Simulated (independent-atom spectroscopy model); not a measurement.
Simulated: angle-resolved photoelectron peak ratio of a uniform film on a substrate, with effective attenuation lengths from TPP-2M inelastic mean free paths (nominal band gaps) corrected for elastic scattering by the single-scattering albedo, Dirac-Hartree-Slater cross sections, magic-angle geometry in the dipole approximation. Angles are from the surface normal. Film GaP (3.91 g/cm³) on GaN (6.15 g/cm³), photon energy 1486.7 eV, peaks P 2s (film) and N 1s (substrate).

Attenuation lengths: 2.43 nm for the film peak in the film, 2.08 nm for the substrate peak in the film and 1.67 nm in the substrate.

Question: The model is R = R∞·[1 − exp(−d/(L_f cos θ))]/exp(−d/(L_s cos θ)), with L_f and L_s the lengths of the film and substrate peaks in the film, and R∞ = 0.5077 the ratio of the two bulk signals. How thick is the film?

```csv
emission angle (°),film/substrate ratio
0,3.14
10,3.25
20,3.65
30,4.50
40,6.32
45,8.02
50,10.9
55,16.2
```

Answer: d = 4.2 nm. At normal emission 1 − exp(−d/L_f) = 0.823 and exp(−d/L_s) = 0.133, which gives R ≈ 3.14.
